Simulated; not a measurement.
Level of theory: DFT PBE, scalar-relativistic, plane waves, PAW. All cells share a 420 eV cutoff and Γ-centred k meshes spaced at most about 0.3 Å⁻¹ (about 0.25 or finer for metals, 2π included). No spin polarisation.

Temperature and zero-point effects are left out.

Two relaxed structures of LaTlO2:

A. Space group P-3m1 (No. 164), trigonal, a = 3.714 Å, c = 6.776 Å. La is surrounded by 6 O at 2.46 Å and 2 Tl at 3.39 Å; around Tl lie 6 O at 3.06 Å, 2 La at 3.39 Å and 6 Tl at 3.71 Å; around O lie 3 La at 2.46 Å and 3 Tl at 3.06 Å.

B. Space group P4/mmm (No. 123), tetragonal, a = 3.808 Å, c = 5.052 Å. Around La lie 2 O at 2.53 Å, 4 O at 2.69 Å and 8 Tl at 3.69 Å; Tl has 2 O at 2.53 Å, 4 O at 2.69 Å and 8 La at 3.69 Å; O on its first site has 2 Tl at 2.53 Å and 4 La at 2.69 Å; around O on its second site lie 2 La at 2.53 Å and 4 Tl at 2.69 Å.

Question: Which is lower in energy, and by how much?

Answer: A is lower, by 291 meV/atom. A has space group P-3m1 (No. 164), 20.2 Å³/atom and a gap of 1.70 eV on its mesh; B has La and Tl ordered on rock salt sites, space group P4/mmm (No. 123), 18.3 Å³/atom and no gap. Counting O atoms around La and Tl (those within 1.25 times the shortest such distance or 1.15 times the sum of covalent radii; the shortest distance is added where it is long for a bond), A has La 6, Tl 6 from 3.1 Å and B has La 6, Tl 6 from 2.5 Å. The lower one is the more open, so pressure narrows the difference. Both come from invented guesses. Checks on A: imaginary modes on a 2×2×1 q mesh (to 77i cm⁻¹).

These runs have no spin–orbit coupling, which can matter for Tl. Kohn–Sham gaps at this level usually fall short of measured ones. The missing spin–orbit coupling can work the other way here. Cells relaxed within their symmetry can be saddle points.
